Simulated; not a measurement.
An input:

Input:
```yaml
crystal:
  lattice:
    - [0.0, 2.0796105507, 2.0796105507]
    - [2.0796105507, 0.0, 2.0796105507]
    - [2.0796105507, 2.0796105507, 0.0]
  atoms:
    - { symbol: O, position: [0.0, 0.0, 0.0] }
    - { symbol: Mg, position: [0.5, 0.5, 0.5] }
kpoints:
  mp_grid: { grid: [11, 11, 11] }
  band_path:
    path:
      - [[0.0, 0.0, 0.0], [0.5, 0.0, 0.5], [0.625, 0.25, 0.625]]  # Γ-X-U
      - [[0.375, 0.375, 0.75], [0.0, 0.0, 0.0], [0.5, 0.5, 0.5], [0.5, 0.25, 0.75], [0.5, 0.0, 0.5]]  # K-Γ-L-W-X
      - [VBM, CBM]
    npoints: 18
basis: { xc_grid: 2 }
hamiltonian:
  xc: lda
  pseudopotentials: { kind: paw }
scf:
  n_extra_bands: 8
  convergence: { dr2_threshold: 0.0000000001 }
  occupations: { method: fixed }
checkpoint: { write: static.run }
output:
  forces: true
  stress: true
  eigenvalues: true
  cutoff_correction: 700 eV
  dos:
    e_range: [-15.0, 12.0]
    de: 0.05
    nscf_kmesh: { grid: [17, 17, 17] }
    projected: { site_lists: { cell: [Mg, O] } }
```

How many symmetry operations and irreducible k-points will the run report?

48 operations, 56 of 1331 k-points.

With a cutoff of 420 eV, how many plane waves at Γ?

339.

It took around 7 core-seconds (rough) on shared server cores.

Space group Fm-3m (rock salt). The cell was relaxed with LDA under the symmetry of its start; phonons on a q-mesh show no instability.

Potentials: the later of the program's two PAW sets.

The program is a plane-wave DFT code.
